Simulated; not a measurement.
MoN₄Si₂:
```xyz
7
Lattice="2.9096 0.0000 0.0000 -1.4548 2.5198 0.0000 0.0000 0.0000 40.0000" Properties=species:S:1:pos:R:3 pbc="T T F"
N      0.0000     1.6798    16.4978
Si     1.4548     0.8399    17.0059
N      1.4548     0.8399    18.7538
Mo     0.0000     0.0000    20.0000
N      1.4548     0.8399    21.2462
Si     1.4548     0.8399    22.9941
N      0.0000     1.6798    23.5022
```
The layer is periodic in x and y and isolated along z.

Relaxed with PBE. Special points in fractions of this cell's reciprocal vectors: Γ (0.000, 0.000, 0.000); M (0.500, 0.000, 0.000); K (0.333, 0.333, 0.000).

**Question.** List the band energies nearest the valence-band maximum at these points for DFT-PBE with PAW potentials.

**Answer.** In eV from the valence-band maximum; about four levels below and three above (degenerate sets whole), none deeper than 8.9 eV; points with the same levels are listed once.

| k | below | above |
|---|---|---|
| Γ | -2.54 -2.54 -2.31 0.00 | 2.78 2.78 3.10 3.10 |
| M | -2.72 -1.96 -1.91 -1.01 | 2.40 2.86 3.08 |
| K | -2.97 -2.57 -2.20 -0.32 | 1.73 4.00 4.91 |

Space group P-6m2 (MA2Z4 (prismatic core, outer Z over the empty site)-type). The layer was typed in or built on a layer type; whether it exists free-standing was not checked. Symmetry was held in the PBE relaxation; whether a distortion lowers the energy is not shown. No spin polarisation was allowed. Spin–orbit coupling is left out wherever it is not named.

Potentials: the later of the program's two PAW sets.
